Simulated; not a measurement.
**YF, settings compared**

The input file (plane waves):

```yaml
crystal:
  lattice:
    - [0.0, 2.636437, 2.636437]
    - [2.636437, 0.0, 2.636437]
    - [2.636437, 2.636437, 0.0]
  atoms:
    - { symbol: "Y", position: [0.0, 0.0, 0.0] }
    - { symbol: F, position: [0.5, 0.5, 0.5] }
  symmetry: { tolerance: 0.0003 }
kpoints:
  mp_grid: { grid: [6, 6, 6], shift: [0, 0, 0] }
magnetization:
  spin_polarized: false
scf:
  occupations: { method: fermi_dirac }
hamiltonian:
  pseudopotentials: { kind: paw }
  xc: r2scan
basis:
  ecutwfc: 500
output:
  forces: true
  stress: true
  eigenvalues: true
```

Launch command:

```bash
dft run input.yaml --threads 1 --pin off --max-ram 2560MiB --backend cpu --events-out ev --progress --plain --runs-dir out
```

Origin of the cell: a known structure type with other elements, at an estimated volume, so it need not be a known compound.

The smearing width isn't typed, so it takes its default of 0.1 eV.

Output of this run (shortened):

```
Pseudopotentials: kind: paw
Pseudopotential: Y, paw, valence charge 11, recommended cutoff 500 eV (meta_gga), Y.paw
Pseudopotential: F, paw, valence charge 7, recommended cutoff 500 eV (meta_gga), F.paw
Functional definition: r2SCAN
  exchange = r2scan_x(k0 = k0, k1 = k1, a1 = a1)
  correlation = r2scan_c
Crystal: 2 atoms, lattice volume = 36.651 Å³
Basis set: ecut = 500 eV, 941 PW (Γ), exchange–correlation on 120×120×120 points (64 copies of the dense FFT grid, shifted against one another)
Bands: 13, of which v1, the nominal top of the filled ones, is band 9 counted from 1 (8 counted from 0)
Symmetry: 48 space group operations
Space group: Fm-3m (ITA 225), of the structure as read, at distance tolerance 1.0e-3 Å
[… 7 lines left out …]
Initial density: superposition of atomic densities (neutral atoms: chi_scale 0, normalization atom), corrected by the library's trained network
Functional: x = r2scan, c = r2scan; τ floored in thin density (d = 2e-4 eV/Å³)
SCF iter   1: F=—  HF=-4670.809483 eV  Δρ=1.06e-2  dr2=4.24e-2  dr2_τ=3.55e-2
SCF iter   2: F=—  HF=-4670.867100 eV  Δρ=4.31e-3  dr2=6.85e-3  dr2_τ=5.20e-4
SCF iter   3: F=—  HF=-4670.866174 eV  Δρ=1.95e-3  dr2=8.39e-4  dr2_τ=9.81e-5
SCF iter   4: F=—  HF=-4670.866079 eV  Δρ=3.85e-4  dr2=6.22e-5  dr2_τ=3.39e-6
SCF iter   5: F=—  HF=-4670.866091 eV  Δρ=3.47e-4  dr2=3.27e-5  dr2_τ=2.54e-6
SCF iter   6: F=—  HF=-4670.866087 eV  Δρ=1.19e-4  dr2=3.92e-6  dr2_τ=1.66e-7
SCF iter   7: F=—  HF=-4670.866086 eV  Δρ=2.39e-5  dr2=1.64e-7  dr2_τ=6.29e-9
SCF iter   8: F=-4670.866086 eV  HF=-4670.866086 eV  Δρ=2.73e-6  dr2=2.03e-9  dr2_τ=8.14e-11
SCF 1 converged in 8 iterations: F = -4670.866086 eV  dr2 = 2.03e-9
SCF converged after 8 iterations
Free energy (F): -4670.866086 eV
Harris-Foulkes:  -4670.866086 eV  (|F-HF|=1.07e-9)
Internal energy: -4670.802136 eV  (E = F + TS)
E sigma→0 (E₀):  -4670.834111 eV
Entropy (-TS):   -0.063951 eV (-31.975 meV/atom)
Fermi energy:    11.308402 eV
--- Per-component energies (eV) ---
  E_band       = -139.492689
  E_kinetic    = 512.838368
  E_local      = -1103.403851  (includes V_loc(G=0)·N_el)
  E_nonlocal   = 122.614870
  E_hartree    = 382.138909
  E_xc         = -247.133749
  E_vxc        = -337.975735  (∫ρ·V_xc dr)
  E_paw        = -3044.260304  (= ΣΔE_a)
  E_vpaw       = -118.423441  (= ΣTr[D̂ρ^β])
  E_aug_tail   = 0.001077  (compensation charges beyond the density's cutoff)
  E_vtau       = 20.577067  (kinetic-family band-sum trace: ∫τ·v_τ [+ j·A + Jᵃ·Aᵃ] dr)
  E_ewald      = -1293.412111
  E_core_change = -0.185345  (= ΣΔE_core)
  E_smearing   = -0.063951  (= −TS)
  Σ components = -4670.866086   (vs F -4670.866086, Δ=0.00e0)
--- Forces (eV/Å), atoms counted from 1 ---
  atom   1  Y     -0.000000     0.000000    -0.000000
  atom   2  F      0.000000    -0.000000    -0.000000
  max |Σ_I F_I| component: 0.0 eV/Å
--- Stress (GPa, compression-positive) ---
       -4.607683       0.000000       0.000000
        0.000000      -4.607683      -0.000000
        0.000000      -0.000000      -4.607683
  P = ⅓ Tr σ = -4.6077 GPa (-46.077 kbar)
```

The same input was run again with these changes:

1. `scf.lower_state_search` default → full
2. `crystal.symmetry` { tolerance: 0.0003 } → { detect: false }; `scf.occupations.method` fermi_dirac → cold; `scf.occupations.width` default → 0.3; `basis.ecutwfc` 500 → "22.0 Ry"
3. `hamiltonian.xc` r2scan → pbe
4. `magnetization.spin_polarized` false → [1, 2]; `scf.max_iter` default → 80; typed moments: none

```json
{"run": "base", "end": "converged", "SCF iterations": "8", "P (GPa)": "-4.61", "max force component (eV/Å)": "0.000", "moment (μB)": "–", "ΔE(σ→0) (meV/atom)": "0"}
{"run": "1", "end": "converged", "SCF iterations": "10", "P (GPa)": "-4.61", "max force component (eV/Å)": "0.000", "moment (μB)": "–", "ΔE(σ→0) (meV/atom)": "0.00"}
{"run": "2", "end": "converged", "SCF iterations": "7", "P (GPa)": "-4.84", "max force component (eV/Å)": "0.000", "moment (μB)": "–", "ΔE(σ→0) (meV/atom)": "300.00"}
{"run": "3", "end": "converged", "SCF iterations": "6", "P (GPa)": "-2.47", "max force component (eV/Å)": "0.000", "moment (μB)": "–", "ΔE(σ→0) (meV/atom)": "–"}
{"run": "4", "end": "input refused", "SCF iterations": "0", "P (GPa)": "–", "max force component (eV/Å)": "–", "moment (μB)": "–", "ΔE(σ→0) (meV/atom)": "–"}
```

Energies are compared only where functional, datasets, charge and starting cell are the same.

Not properties of the system: run 2 (too coarse or loose: `scf.occupations.width` = 0.3, `basis.ecutwfc` = "22.0 Ry").


Run 2: the cutoff lies below the datasets' advice; wide smearing.

Time of the base run: 2.7 s on 1 thread of Intel(R) Xeon(R) Platinum 8488C (Sapphire Rapids), on a shared host, peak memory 0.44 GiB, from the program's own first density.
